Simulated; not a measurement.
Ag$_{2}$F:
```xyz
3
Lattice="2.9966 0.0000 0.0000 -1.4983 2.5951 0.0000 0.0000 0.0000 5.7204" Properties=species:S:1:pos:R:3 pbc="T T T"
Ag     0.0000     1.7301     3.9654
Ag     1.4983     0.8650     1.7550
F      0.0000     0.0000     0.0000
```

Relaxed with plane-wave PAW r²SCAN. Indices refer to the conventional cell of P-3m1, a = 2.9966 Å, b = 2.9966 Å, c = 5.7204 Å, α = 90.00°, β = 90.00°, γ = 120.00°.

### Question
Simulate the powder diffraction pattern (Cu Kα, λ = 1.54184 Å; lines above 1 %) up to 2θ = 90°.

### Answer
Simulated powder pattern, Cu Kα, λ = 1.54184 Å (kinematic, ideal powder, no thermal factors, no anomalous dispersion; the 30 strongest lines at most, above 1 %, up to 2θ = 90°):

```
2θ (°)  d (Å)  I/Imax (%)                    hkl
------  -----  ----------  ---------------------
15.49   5.720          14                 (0001)
31.27   2.860          18                 (0002)
34.56   2.595          15             (1 0 -1 0)
38.08   2.363         100  (1 0 -1 1)+(0 1 -1 1)
47.30   1.922          39  (0 1 -1 2)+(1 0 -1 2)
47.69   1.907          11                 (0003)
60.23   1.537          10  (1 0 -1 3)+(0 1 -1 3)
61.93   1.498          18             (1 1 -2 0)
64.27   1.449         2.1             (1 1 -2 1)
71.02   1.327         9.5             (1 1 -2 2)
72.90   1.298         1.7             (2 0 -2 0)
75.07   1.265          12  (0 2 -2 1)+(2 0 -2 1)
75.98   1.253          12  (0 1 -1 4)+(1 0 -1 4)
81.45   1.182         7.2  (2 0 -2 2)+(0 2 -2 2)
81.74   1.178          12             (1 1 -2 3)
84.73   1.144         1.8                 (0005)
```

The first step of the workflow began from a Materials Project structure, measured or hypothetical; the Crystallography Open Database files this formula in space group No. 164, but the cells were not matched. Its standing as an ambient phase is unchecked. The r²SCAN relaxation kept the symmetry of its start; whether a distortion lowers the energy is not shown. The run is not spin-polarised.

Potentials: the later of the program's two PAW sets.
